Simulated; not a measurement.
MoRu:
```xyz
2
Lattice="0.0000 2.5216 2.5216 2.5216 0.0000 2.5216 2.5216 2.5216 0.0000" Properties=species:S:1:pos:R:3 pbc="T T T"
Ru     0.0000     0.0000     0.0000
Mo     2.5216     2.5216     2.5216
```

Relaxed with PBEsol. Special points in fractions of this cell's reciprocal vectors: Γ (0.000, 0.000, 0.000); X (0.500, 0.000, 0.500); U (0.625, 0.250, 0.625); K (0.375, 0.375, 0.750); L (0.500, 0.500, 0.500); W (0.500, 0.250, 0.750).

**Question.** List the band energies nearest the Fermi level at these points for DFT-PBEsol with spin–orbit coupling with PAW potentials.

**Answer.** In eV from the Fermi level; about four levels below and three above (degenerate sets whole), none deeper than 8.9 eV; points with the same levels are listed once.

```tsv
k	below	above
Γ	-4.81 -4.81 -4.81 -4.81 -4.69 -4.69	2.54 2.54 2.54 2.54
X	-0.93 -0.93 -0.38 -0.38	0.64 0.64 0.75 0.75
U	-3.07 -3.07 -1.57 -1.57	0.24 0.24 0.73 0.73
L	-1.39 -1.39 -1.24 -1.24	0.09 0.09 0.20 0.20
W	-0.96 -0.96 -0.77 -0.77	0.62 0.62 1.27 1.27
```

Space group Fm-3m (rock salt). The start of the workflow was typed in or built on a structure type; neither database checked (COD, Materials Project) lists it. Whether it is the stable phase at ambient conditions was not checked. Symmetry was held in the PBEsol relaxation. At this level the phase is mechanically unstable. No spin polarisation was allowed. Its formation energy is positive at this level, so the cell may be metastable or incomplete.

Potentials: the earlier of the program's two PAW sets. The files were generated under PBE; for other functionals the program regenerates the frozen cores, and for LDA and PBEsol the local potential too.
